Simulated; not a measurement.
**V: Y on the V sites**

Level of theory: DFT PBE, scalar-relativistic, plane waves, PAW. Settings: 420 eV cutoff, 9×9×6 k-mesh, Gaussian smearing of 0.10 eV, collinear spin.

Starting point, cell and atoms relaxed:

```
CELL_PARAMETERS angstrom
0.00000 2.99618 -2.99618
2.99618 -2.99618 0.00000
-2.99437 -2.99437 -2.99437
ATOMIC_POSITIONS crystal
V 0.66667 0.33333 0.83333
V 0.33333 0.66667 0.66667
V 0.00000 0.00000 0.50000
V 0.66667 0.33333 0.33333
V 0.33333 0.66667 0.16667
V 0.00000 0.00000 0.00000
```

Y takes some of the 6 V sites (atoms counted from 1 in the order above); cell and atoms are relaxed within the symmetry of each ordered start. The mixing energy is per mixed site over the two end members in this structure and cell, which needn't be the stable phases, so a gain doesn't show that the mixture is stable. These are small ordered cells, not random alloys.

Starting moments were lost in some runs.

End members: V at 13.44 Å³/atom and Y at 32.95 Å³/atom.

Task: Do V and Y mix with a gain or a cost in energy here?

Result: With a cost in all cells computed: 176.4 meV/site at x = 0.833 (sites 1 2 3 5 6).

Task: How well does Vegard's rule hold for the volume?

Result: The excess over the straight line is -0.76 % at x = 0.833.

Run times: 3 of the runs behind this (PBE cell relaxation; inputs of 6 atoms) took 48 s to 7.1 min of wall time each, on one thread (processor not recorded). The program was a development build.
